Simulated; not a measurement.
**Is this ZrMoC2 structure a true minimum?**

It was relaxed at this level from a Materials Project cell.

Level of theory: DFT PBE, scalar-relativistic, plane waves, PAW. Settings: cutoff 420 eV, Γ-centred mesh 18×18×18 on the computed 4-atom cell, Gaussian smearing of 0.10 eV; no spin polarisation.

The cell below (4 atoms, space group R-3m (No. 166)) is relaxed within its symmetry.

```yaml
crystal:
  lattice:
    - [1.59559, 0.92121, 5.23130]
    - [-1.59559, 0.92121, 5.23130]
    - [0.00000, -1.84243, 5.23130]
  atoms:
    - { symbol: Zr, position: [0.50000, 0.50000, 0.50000] }
    - { symbol: Mo, position: [0.00000, 0.00000, 0.00000] }
    - { symbol: C, position: [0.25515, 0.25515, 0.25515] }
    - { symbol: C, position: [0.74485, 0.74485, 0.74485] }
```

For the test a repeat of it with 8 atoms (edges 3.19, 5.53, 5.55 Å) was strained at random (σ = 1.5 % a component), the atoms were moved at random (σ = 0.05 Å), and all was relaxed again on a coarse 8×4×8 mesh (in the run’s order of axes) with 0.20 eV smearing, with no symmetry imposed.

Q: Does it come back?

A: It returns, within 1 meV/atom of the unmoved cell on that mesh and with the same symmetry when read at 0.1 Å. So it is stable against the distortions that fit this cell and that this random move excites. Modes that don't fit the cell aren't tested.

Wall-clock times, where recorded: PBE single point (8 atoms), 14 s; PBE cell relaxation (2 runs, 4 to 8 atoms), 3.5 to 3.8 min each. They ran on one thread of Intel Xeon Platinum 8259CL (Skylake/Cascade Lake). The times give a sense of scale, and aren't a controlled comparison. The hosts were shared with other jobs. The program was a development build.
